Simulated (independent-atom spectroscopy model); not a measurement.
**X-ray reflectivity of Ga₂O₃ / LiNbO₃ / MgO**

Model calculation of the specular X-ray reflectivity by Parratt recursion with Névot-Croce roughness and Henke factors; no beam divergence or background; θ is the grazing angle of incidence, not 2θ. Photon energy 10000 eV; layers from the top.

| layer | density (g/cm³) | thickness (nm) | roughness of its top (nm) |
| --- | --- | --- | --- |
| Ga₂O₃ | 5.43 | 2.34 | 0.75 |
| LiNbO₃ | 4.21 | 2.69 | 0.78 |
| MgO | 3.58 | substrate | 0.75 |

(θ (°), log₁₀ R): (0.100, -0.01), (0.150, -0.01), (0.200, -0.02), (0.250, -0.79), (0.300, -1.27), (0.350, -1.59), (0.400, -1.87), (0.450, -2.11), (0.500, -2.34), (0.550, -2.56), (0.600, -2.77), (0.650, -2.98), (0.700, -3.18), (0.750, -3.36), (0.800, -3.54), (0.850, -3.71), (0.900, -3.87), (0.950, -4.04), (1.000, -4.20), (1.050, -4.37), (1.100, -4.55), (1.150, -4.74), (1.200, -4.95), (1.250, -5.16), (1.300, -5.38), (1.350, -5.60), (1.400, -5.82), (1.450, -6.01), (1.500, -6.19), (1.550, -6.34), (1.600, -6.48), (1.650, -6.62), (1.700, -6.75), (1.750, -6.90), (1.800, -7.05), (1.850, -7.22), (1.900, -7.40), (1.950, -7.59), (2.000, -7.79), (2.050, -7.99)

The reflectivity stays below one half from 0.25° on. Away from its ends the grid shows no minima deeper than 0.02 in log₁₀ R, and log₁₀ R is -8.0 at 2.05°.
